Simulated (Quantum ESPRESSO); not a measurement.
Kohn-Sham bands of CsICl2 (R-3m)

```yaml
crystal:
  lattice:
    - [3.18372, 1.83812, 4.14586]
    - [-3.18372, 1.83812, 4.14586]
    - [0.00000, -3.67625, 4.14586]
  atoms:
    - { symbol: Cs, position: [0.00000, 0.00000, 0.00000] }
    - { symbol: I, position: [0.50000, 0.50000, 0.50000] }
    - { symbol: Cl, position: [0.70555, 0.70555, 0.70555] }
    - { symbol: Cl, position: [0.29445, 0.29445, 0.29445] }
```

Structure: Materials Project mp-22990, symmetrised, not relaxed again. COD (Crystallography Open Database) has an entry of this formula and space group (matched by these alone). Level: PBEsol, no spin polarisation, no spin-orbit coupling; pw.x of Quantum ESPRESSO at 56 Ry with PseudoDojo potentials, 6×6×6 k-points, Wannier90. Density: 6×6×6 mesh, cold smearing 0.01 Ry. Spin-orbit coupling is left out although heavy elements are present.

Task: List the Kohn-Sham levels between −8 and 5.1 eV relative to the valence-band maximum at the high-symmetry points, as a band run of pw.x on that density gives them (levels within 2 meV counted together).

Result: 
| point | k (reciprocal lattice) | levels (eV) |
|---|---|---|
| Γ | 0.000 0.000 0.000 | -6.92 (×2), -6.90, -4.64, -2.39 (×2), -2.17, -1.77 (×2), -0.87 (×2), 2.63, 4.64 |
| T | 0.500 0.500 0.500 | -6.95 (×2), -6.94, -4.43, -3.10 (×2), -1.66, -1.43 (×2), -0.11 (×2), 2.33 |
| H_2 | 0.702 0.298 0.500 | -6.98, -6.95, -6.91, -4.51, -3.00, -2.63, -1.75, -1.74, -1.43, -0.36, -0.16, 2.32 |
| H_0 | 0.500 -0.298 0.298 | -6.98, -6.95, -6.91, -4.51, -3.00, -2.63, -1.75, -1.74, -1.43, -0.36, -0.16, 2.32 |
| L | 0.500 0.000 0.000 | -6.94, -6.93, -6.87, -4.66, -2.91, -2.17, -1.83, -1.82, -1.65, -1.14, -0.24, 2.31 |
| S_0 | 0.399 -0.399 0.000 | -7.01, -6.98, -6.88, -4.47, -3.03, -2.15, -2.06, -1.86, -1.41, -0.72, -0.09, 2.46 |
| S_2 | 0.601 0.000 0.399 | -7.01, -6.98, -6.88, -4.47, -3.03, -2.15, -2.06, -1.86, -1.41, -0.72, -0.09, 2.46 |
| F | 0.500 0.000 0.500 | -7.02 (×2), -6.86, -4.44, -2.93, -2.21, -2.11, -1.82, -1.44, -0.69, 0.00, 2.45 |
